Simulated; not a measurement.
In:
```yaml
crystal:
  lattice:
    - [2.58523, -4.33082, 0.00000]
    - [2.58523, 4.33082, 0.00000]
    - [0.00000, 0.00000, 5.05122]
  atoms:
    - { symbol: In, position: [0.84372, 0.15628, 0.91512] }
    - { symbol: In, position: [0.34372, 0.65628, 0.58488] }
    - { symbol: In, position: [0.15628, 0.84372, 0.08488] }
    - { symbol: In, position: [0.65628, 0.34372, 0.41512] }
```

Relaxed with PBEsol. Special points in fractions of this cell's reciprocal vectors: Γ (0.000, 0.000, 0.000); Y (-0.500, 0.500, 0.000); C0 (-0.339, 0.661, 0.000); Σ0 (0.339, 0.339, 0.000); Z (0.000, 0.000, 0.500); A0 (0.339, 0.339, 0.500); E0 (-0.339, 0.661, 0.500); T (-0.500, 0.500, 0.500); S (0.000, 0.500, 0.000); R (0.000, 0.500, 0.500).

Task: List the band energies nearest the Fermi level at these points for plane-wave PAW PBEsol.

Result: In eV from the Fermi level; about four levels below and three above (degenerate sets whole), none deeper than 8.9 eV; points with the same levels are listed once.

```
k                     below                above
--  -----------------------  -------------------
Γ   -3.05 -1.91 -1.41 -0.49       0.82 0.92 1.03
Y   -3.83 -2.72 -1.39 -1.03       1.19 1.33 2.55
C0  -0.84 -0.70 -0.10 -0.08       1.06 1.99 2.15
Z   -7.74 -7.74 -0.60 -0.60  0.08 0.08 0.11 0.11
A0  -5.14 -5.14 -2.83 -2.83  3.25 3.25 4.25 4.25
T   -0.94 -0.94 -0.88 -0.88  5.70 5.70 6.49 6.49
S   -2.98 -2.98 -0.97 -0.97  0.88 0.88 3.51 3.51
R   -5.26 -5.26 -1.20 -1.20  0.55 0.55 5.88 5.88
```

Space group Cmce. The start of the workflow was typed in or built on a structure type; neither database checked (COD, Materials Project) lists it. It is not the phase usual at ambient conditions (space group No. 139). The cell was relaxed with PBEsol under the symmetry of its start; whether a distortion lowers the energy is not shown. Spin–orbit coupling is left out wherever it is not named.

Potentials: the earlier of the program's two PAW sets. The files were generated under PBE; for other functionals the program regenerates the frozen cores, and for LDA and PBEsol the local potential too.
